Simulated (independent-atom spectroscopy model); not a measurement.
## Co₂Ge: photoelectron survey

Material: Co₂Ge, density 9.301 g/cm³ (from a DFT-relaxed cell). Simulated survey. Each area is atoms × Dirac-Hartree-Slater cross section × dipole angular factor (unpolarised light) × TPP-2M mean free path, with flat transmission and tabulated elemental binding energies, so there are no chemical shifts. The TPP-2M gap parameter is set to 0, which shortens the paths if the solid is an insulator. Listed are full shells bound by more than 14 eV, with kinetic energy above 150 eV and area above 1 % of the strongest (a doublet is listed only if both partners pass the cuts on binding and kinetic energy, and then whole if its stronger partner passes 1 %); Auger lines and the 2s levels of N, O and F are left out, and shallow levels are bands in real solids.

Conditions: photon energy 1253.6 eV, 54.7° between source and analyser.

```tsv
binding energy (eV)	assignment	relative intensity
29.2	Ge 3d5/2	7.6
29.8	Ge 3d3/2	5.2
58.9	Co 3p3/2	19.3
59.9	Co 3p1/2	10.0
101.0	Co 3s	11.0
120.8	Ge 3p3/2	16.9
124.9	Ge 3p1/2	8.7
180.1	Ge 3s	7.8
778.1	Co 2p3/2	100.0
793.2	Co 2p1/2	50.4
925.1	Co 2s	26.7
```

Q: How do the shares of the listed intensity compare with the atomic fractions?

A: Co: 82.5 % of the intensity, 66.7 % of the atoms; Ge: 17.5 % of the intensity, 33.3 % of the atoms. Subshell cross sections and mean free paths differ from peak to peak.
